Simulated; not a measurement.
**Question.** CaBr2 in space group Pnnm (No. 58; Br on 4g, Ca on 2a) is relaxed with DFT-PBE with PAW potentials. What lattice parameters of the conventional cell result?

**Answer.** a = 6.710 Å, b = 6.967 Å, c = 4.384 Å.

**Question.** Give the free coordinates with the occupied sites.

**Answer.** In one choice of origin and axes:

| atom | site | symmetry | x | y | z |
|---|---|---|---|---|---|
| Br | 4g | ..m | 0.2751 | 0.3294 | 0.0000 |
| Ca | 2a | ..2/m | 0.0000 | 0.0000 | 0.0000 |

**Question.** Is it a metal or does it have a gap at this level?

**Answer.** A gap of 4.55 eV, direct.

The workflow started from an entry of the Crystallography Open Database (COD). Its standing as an ambient phase is unchecked. The PBE relaxation kept the symmetry of its start; its stability against distortions is not shown here. Scalar-relativistic: spin–orbit coupling is off unless named, which matters more the heavier the elements.

Potentials: the later of the program's two PAW sets.
